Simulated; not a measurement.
A starting guess for MgSe:

```yaml
crystal:
  lattice:
    - [0.00000, 2.67352, 2.67352]
    - [2.67352, 0.00000, 2.67352]
    - [2.67352, 2.67352, 0.00000]
  atoms:
    - { symbol: Se, position: [0.00000, 0.00000, 0.00000] }
    - { symbol: Mg, position: [0.50000, 0.50000, 0.50000] }
```

Problem. What pressure does DFT-PBE with PAW potentials find here?

Solution. 6.5 GPa.

Problem. Cell and atoms are relaxed under the start's symmetry. What changes?

Solution. The volume grows by 9.3 % and the energy changes by -33 meV/atom; space group Fm-3m. Structure at the end of this first relaxation, on an 8×8×8 k-mesh:
```yaml
crystal:
  lattice:
    - [0.00000, 2.75420, 2.75420]
    - [2.75420, 0.00000, 2.75420]
    - [2.75420, 2.75420, 0.00000]
  atoms:
    - { symbol: Se, position: [0.00000, 0.00000, 0.00000] }
    - { symbol: Mg, position: [0.50000, 0.50000, 0.50000] }
```

The cell was relaxed with PBE under the symmetry of its start.

Potentials: the later of the program's two PAW sets.
